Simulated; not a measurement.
The relaxed structure here is a generated cell of NiSb: the first start was made by placing the elements on the sites of a structure type, and the end was not matched to a known phase here, so it may be hypothetical.

A relaxed cell of NiSb (P6/mmm (No. 191)), relaxed on a k-mesh at least as fine as the one used below. The numbers are results of PBE (plane waves to 420 eV, PAW, scalar-relativistic), not measurements. Γ-centred k-mesh 7×4×8 on the run's cell (coarser than for final values), Fermi–Dirac smearing 0.05 eV.

```
NiSb
1.0
    5.48932     0.00000     0.00000
   -5.48932     9.50778     0.00000
    0.00000     0.00000     4.16237
Ni Sb
6 6
Direct
  0.50000   0.00000   0.00000
  0.50000   0.50000   0.00000
  0.50000   0.25000   0.00000
  0.50000   0.75000   0.00000
  0.00000   0.25000   0.00000
  0.00000   0.75000   0.00000
  0.00000   0.00000   0.00000
  0.00000   0.50000   0.00000
  0.33333   0.33333   0.50000
  0.33333   0.83333   0.50000
  0.66667   0.16667   0.50000
  0.66667   0.66667   0.50000
```

The atoms are displaced by (Å):

```tsv
atom	ux	uy	uz
Ni1	0.078	-0.008	-0.062
Ni2	-0.016	-0.006	-0.050
Ni3	-0.070	-0.012	0.042
Ni4	-0.145	-0.128	-0.002
Ni5	0.002	-0.108	0.023
Ni6	-0.073	0.039	0.020
Sb7	-0.019	-0.030	0.099
Sb8	0.003	-0.002	-0.060
Sb9	0.088	0.080	-0.006
Sb10	-0.036	-0.008	-0.052
Sb11	0.006	0.089	0.049
Sb12	0.012	0.110	-0.046
```

Q: What forces (eV/Å) and pressure result?

A: 
```
atom     Fx     Fy     Fz
----  -----  -----  -----
Ni1   -0.20  -0.03   0.05
Ni2    0.06   0.25   0.08
Ni3    0.32  -0.13  -0.07
Ni4    0.33   0.18  -0.21
Ni5    0.22   0.45   0.12
Ni6    0.13   0.12  -0.39
Sb7    0.07   0.20  -0.08
Sb8   -0.13  -0.26   0.01
Sb9   -0.62  -0.20   0.06
Sb10   0.22   0.33   0.41
Sb11   0.07  -0.41  -0.38
Sb12  -0.46  -0.52   0.40
```

Pressure +0.7 GPa.

No spin polarisation in the result: the starting moments vanished. The relaxed primitive cell holds an odd number of electrons. A magnetic state may lie lower.

The run that gave the undisplaced cell could not lose the symmetry of its start, so the end can be a saddle point.
